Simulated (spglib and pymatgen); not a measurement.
```cif
data_O18Sn6Zn6
_chemical_formula_sum 'Zn6 Sn6 O18'
_space_group_name_H-M_alt 'R3c :H'
_space_group_IT_number 161
_space_group_name_Hall 'R 3 -2"c'
_cell_length_a 5.35089
_cell_length_b 5.35089
_cell_length_c 14.22445
_cell_angle_alpha 90.000
_cell_angle_beta 90.000
_cell_angle_gamma 120.000
loop_
_atom_site_label
_atom_site_type_symbol
_atom_site_symmetry_multiplicity
_atom_site_Wyckoff_symbol
_atom_site_fract_x
_atom_site_fract_y
_atom_site_fract_z
_atom_site_occupancy
Zn1 Zn 6 a 0.00000 0.00000 0.28407 1
Sn1 Sn 6 a 0.00000 0.00000 0.00184 1
O1 O 18 b 0.36954 0.02475 0.23756 1
```

Problem. Which lines does a powder of this crystal give with Mo Kα radiation (λ = 0.71073 Å)?

Solution. Simulated powder pattern, Mo Kα, λ = 0.71073 Å (kinematic, ideal powder, no thermal factors, no anomalous dispersion; the 30 strongest lines at most, above 1 %, up to 2θ = 45°):

```json
[
 {"2θ (°)": "10.50", "d (Å)": "3.883", "I/Imax (%)": "33", "hkl": "(0 1 -1 2)"},
 {"2θ (°)": "14.47", "d (Å)": "2.821", "I/Imax (%)": "100", "hkl": "(1 0 -1 4)"},
 {"2θ (°)": "15.27", "d (Å)": "2.675", "I/Imax (%)": "83", "hkl": "(1 1 -2 0)"},
 {"2θ (°)": "17.24", "d (Å)": "2.371", "I/Imax (%)": "3.3", "hkl": "(0006)"},
 {"2θ (°)": "17.54", "d (Å)": "2.330", "I/Imax (%)": "6.9", "hkl": "(1 1 -2 3)"},
 {"2θ (°)": "18.57", "d (Å)": "2.203", "I/Imax (%)": "4.6", "hkl": "(2 0 -2 2)"},
 {"2θ (°)": "21.10", "d (Å)": "1.941", "I/Imax (%)": "43", "hkl": "(0 2 -2 4)"},
 {"2θ (°)": "23.11", "d (Å)": "1.774", "I/Imax (%)": "36", "hkl": "(1 1 -2 6)"},
 {"2θ (°)": "24.12", "d (Å)": "1.701", "I/Imax (%)": "5.8", "hkl": "(1 2 -3 2)"},
 {"2θ (°)": "24.72", "d (Å)": "1.660", "I/Imax (%)": "15", "hkl": "(0 1 -1 8)"},
 {"2θ (°)": "26.14", "d (Å)": "1.571", "I/Imax (%)": "43", "hkl": "(2 1 -3 4)"},
 {"2θ (°)": "26.60", "d (Å)": "1.545", "I/Imax (%)": "32", "hkl": "(3 0 -3 0)"},
 {"2θ (°)": "29.18", "d (Å)": "1.411", "I/Imax (%)": "8.4", "hkl": "(2 0 -2 8)"},
 {"2θ (°)": "30.30", "d (Å)": "1.360", "I/Imax (%)": "12", "hkl": "(1 0 -1 10)"},
 {"2θ (°)": "30.81", "d (Å)": "1.338", "I/Imax (%)": "12", "hkl": "(2 2 -4 0)"},
 {"2θ (°)": "31.87", "d (Å)": "1.294", "I/Imax (%)": "4.9", "hkl": "(0 3 -3 6)+(3 0 -3 6)"},
 {"2θ (°)": "32.64", "d (Å)": "1.265", "I/Imax (%)": "3.3", "hkl": "(3 1 -4 2)"},
 {"2θ (°)": "33.09", "d (Å)": "1.248", "I/Imax (%)": "11", "hkl": "(1 2 -3 8)"},
 {"2θ (°)": "34.09", "d (Å)": "1.212", "I/Imax (%)": "6.8", "hkl": "(0 2 -2 10)"},
 {"2θ (°)": "34.20", "d (Å)": "1.209", "I/Imax (%)": "15", "hkl": "(1 3 -4 4)"},
 {"2θ (°)": "35.52", "d (Å)": "1.165", "I/Imax (%)": "8.4", "hkl": "(2 2 -4 6)"},
 {"2θ (°)": "37.55", "d (Å)": "1.104", "I/Imax (%)": "10", "hkl": "(2 1 -3 10)"},
 {"2θ (°)": "37.64", "d (Å)": "1.102", "I/Imax (%)": "5.1", "hkl": "(4 0 -4 4)"},
 {"2θ (°)": "39.90", "d (Å)": "1.042", "I/Imax (%)": "6.4", "hkl": "(3 1 -4 8)"},
 {"2θ (°)": "40.84", "d (Å)": "1.019", "I/Imax (%)": "10", "hkl": "(3 2 -5 4)"},
 {"2θ (°)": "41.15", "d (Å)": "1.011", "I/Imax (%)": "9.2", "hkl": "(4 1 -5 0)"},
 {"2θ (°)": "41.96", "d (Å)": "0.992", "I/Imax (%)": "4.7", "hkl": "(0 1 -1 14)"},
 {"2θ (°)": "43.76", "d (Å)": "0.954", "I/Imax (%)": "6.8", "hkl": "(1 3 -4 10)"},
 {"2θ (°)": "44.90", "d (Å)": "0.930", "I/Imax (%)": "3.8", "hkl": "(2 0 -2 14)"},
 {"2θ (°)": "44.92", "d (Å)": "0.930", "I/Imax (%)": "7.0", "hkl": "(4 1 -5 6)+(1 4 -5 6)"}
]
```

The structure is the DFT-relaxed one (GGA, GGA+U or r2SCAN) of Materials Project entry mp-13334. Worked out with spglib and pymatgen to 0.01 Å.
